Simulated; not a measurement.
A generated cell, not matched to a known phase here, of ZnGe(PbS$_{2}$)$_{2}$: I-4 (No. 82), tI16; a = 7.161 Å, b = 7.161 Å, c = 6.908 Å, α = 90.00°, β = 90.00°, γ = 90.00°; Pb 2a (0.000, 0.000, 0.000); Pb 2d (0.500, 0.000, 0.250); Zn 2c (0.000, 0.500, 0.250); Ge 2b (0.000, 0.000, 0.500); S 8g (0.179, 0.289, 0.430). Method: PBEsol (plane waves to 420 eV, PAW, scalar-relativistic). Element references, the lowest calculated here: Pb (Fm-3m), S (Fddd), Zn (P6₃/mmc), Ge (Fd-3m).

Total energies (eV/atom, σ → 0; comparable only within this code, potentials and settings):

```csv
phase,E (eV/atom)
ZnGe(PbS2)2 (I-4),-4323.882
Pb (Fm-3m),-11757.167
S (Fddd),-884.892
Zn (P6₃/mmc),-3280.906
Ge (Fd-3m),-4253.504
PbS (Fm-3m),-6321.574
```

What is the formation energy of this I-4 form of ZnGe(PbS2)2 from the elements?

E_f = -4323.882 − [1 × (-3280.906) + 1 × (-4253.504) + 2 × (-11757.167) + 4 × (-884.892)] / 8 = -0.34 eV/atom (-2.7 eV per formula unit).

A lower structure of this composition may exist.

Static energies, no anion corrections, no zero-point energy. Values are rounded to 0.01 eV/atom. Not shown to be the ambient phase of their composition (a lower form may be missing, and a cell relaxed within its start's symmetry can be a saddle point): ZnGe(PbS2)2 (I-4). Spin-orbit coupling is missing from these energies, which matters for elements this heavy. The compounds carry no spin polarisation.
